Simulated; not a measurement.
Data:

GeOs:
Space group P-6m2 (No. 187); a = 3.4870 Å, b = 3.4870 Å, c = 2.9643 Å, α = 90.00°, β = 90.00°, γ = 120.00°

```tsv
atom	site	symmetry	x	y	z
Os	1a	-6m2	0.0000	0.0000	0.0000
Ge	1f	-6m2	0.6667	0.3333	0.5000
```

This is the PBEsol-relaxed structure.

Q: All from DFT-PBEsol with PAW potentials, unless another level is named. Give the electronic character.

A: metallic (no gap).

Q: Give the formation energy from the elements (no fitted shifts).

A: 269 meV/atom.

Q: What about the density of states at the Fermi level?

A: 0.60 states/eV per atom (mean over ±0.08 eV).

Q: What about the gap with spin–orbit coupling?

A: none (metallic).

A made-up cell: these elements were put on the sites of a structure type; neither database checked (COD, Materials Project) lists it. Its standing as an ambient phase is unchecked. The cell keeps a stress of up to 0.2 GPa. The PBEsol relaxation kept the symmetry of its start. At this level the phase is mechanically unstable. No spin polarisation was allowed. The references are the lowest solids computed at this level, not always the standard phases. Spin–orbit coupling is left out wherever it is not named.

Potentials: the earlier of the program's two PAW sets. The files were generated under PBE; for other functionals the program regenerates the frozen cores, and for LDA and PBEsol the local potential too.
